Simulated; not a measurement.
Ba₂NF in space group R-3m (No. 166; Ba on 6c, N on 3b, F on 3a) under volume change, plane-wave PAW r²SCAN, shape and atoms relaxed at each volume.

```json
[
 {"V (Å³/atom)": "20.869", "E − E(relaxed) (meV/atom)": "36.2", "P (GPa)": "6.16", "gap on the k-mesh (eV)": "0.96"},
 {"V (Å³/atom)": "21.557", "E − E(relaxed) (meV/atom)": "15.1", "P (GPa)": "3.74", "gap on the k-mesh (eV)": "1.05"},
 {"V (Å³/atom)": "22.245", "E − E(relaxed) (meV/atom)": "3.6", "P (GPa)": "1.71", "gap on the k-mesh (eV)": "1.13"},
 {"V (Å³/atom)": "22.933", "E − E(relaxed) (meV/atom)": "0.0", "P (GPa)": "0.00", "gap on the k-mesh (eV)": "1.20"},
 {"V (Å³/atom)": "23.621", "E − E(relaxed) (meV/atom)": "3.1", "P (GPa)": "-1.42", "gap on the k-mesh (eV)": "1.27"},
 {"V (Å³/atom)": "24.309", "E − E(relaxed) (meV/atom)": "11.9", "P (GPa)": "-2.61", "gap on the k-mesh (eV)": "1.33"},
 {"V (Å³/atom)": "24.997", "E − E(relaxed) (meV/atom)": "25.3", "P (GPa)": "-3.61", "gap on the k-mesh (eV)": "1.39"}
]
```

**Question.** What does a third-order Birch–Murnaghan fit give for V₀, B₀ and B′?

**Answer.** V₀ = 22.93 Å³/atom, B₀ = 51.8 GPa, B′ = 4.9.

**Question.** How does the gap respond to pressure near equilibrium?

**Answer.** dE_g/d ln V ≈ 2.4 eV, so dE_g/dP = −(dE_g/d ln V)/B₀ ≈ -46 meV/GPa (for the gap sampled on this mesh).

The workflow started from a Materials Project entry (that database holds measured and hypothetical structures alike); the Crystallography Open Database copy checked does not list it. Whether it is the stable phase at ambient conditions was not checked. Symmetry was held in the r²SCAN relaxation; whether a distortion lowers the energy is not shown. Spin–orbit coupling is left out wherever it is not named.

Potentials: the later of the program's two PAW sets.
